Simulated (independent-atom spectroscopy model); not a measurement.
**KAu₂: ion backscattering**

Material: KAu₂, density 10.74 g/cm³ (from a cell in the Crystallography Open Database). Simulated ion backscattering from a thin film (Rutherford cross sections with L'Ecuyer screening, mean atomic weights, no energy loss or resonances); ideal resolution, and atoms about as light as the ion give no peak.

Conditions: 2 MeV ⁷Li ions, scattering angle 170°.

| energy (keV) | assignment | relative intensity | kinematic factor | cross section (b/sr) |
| --- | --- | --- | --- | --- |
| 973 | K | 2.8 | 0.4867 | 0.998 |
| 1736 | Au | 100.0 | 0.8681 | 18.0 |
